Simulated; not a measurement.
Input and command of a calculation (plane waves; scalar-relativistic PAW potentials unless the input names others):

```yaml
crystal:
  lattice:
    - [3.776960937, 0.0, 0.0]
    - [-1.8884804685, 3.2709441205, 0.0]
    - [0.0, 0.0, 11.6027790684]
  atoms:
    - { symbol: Ca, position: [0.66666667, 0.33333333, 0.6494937869] }
    - { symbol: Ca, position: [0.33333333, 0.66666667, 0.3505062131] }
    - { symbol: Mg, position: [0.33333333, 0.66666667, 0.8836999365] }
    - { symbol: Mg, position: [0.66666667, 0.33333333, 0.1163000635] }
basis:
  ecutwfc: 420
kpoints:
  mp_grid: { grid: [15, 15, 4] }
hamiltonian:
  xc: lda
scf:
  max_iter: 75
output:
  forces: true
  eigenvalues: true
  stress: true
```

```bash
dft run input.yaml --threads 1 --pin off --max-ram 1331MiB --backend cpu --events-out ev --progress --plain --runs-dir out
```

Question: Will this input run?

Answer: The program refuses it, because of no occupation method (scf.occupations: {"method": "gaussian", "width": 0.1} → not typed). With the sound run's settings it is accepted.

Abridged log:
```
Error: YAML parse error: `scf.occupations.method` is required: fixed only where the cell keeps a band gap throughout the run, explicit beside scf.occupations.values (under evaluate: without them), else a smearing such as fermi_dirac (scf.occupations.width is optional; its entry in the input reference gives the default)
```